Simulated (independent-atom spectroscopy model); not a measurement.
**Ion backscattering of Nd₂Tc₂O₇**

Material: Nd₂Tc₂O₇, density 6.964 g/cm³ (from a DFT-relaxed cell). Calculated for a thin film: kinematic factor at the mean atomic weight, Rutherford cross section in the laboratory frame with L'Ecuyer screening, area = atoms × cross section. Energy loss, isotope splitting and nuclear resonances are left out, resolution is ideal, and atoms about as light as the ion give no peak.

Conditions: 2 MeV ⁴He ions, scattering angle 120°.

```csv
energy (keV),assignment,relative intensity,kinematic factor,cross section (b/sr)
927,O,5.9,0.4635,0.137
1769,Tc,51.5,0.8845,4.22
1840,Nd,100.0,0.9201,8.19
```

Problem. How do the shares of the listed intensity compare with the atomic fractions?

Solution. Nd: 63.5 % of the intensity, 18.2 % of the atoms; Tc: 32.7 % of the intensity, 18.2 % of the atoms; O: 3.7 % of the intensity, 63.6 % of the atoms. The Rutherford cross section grows roughly as Z².
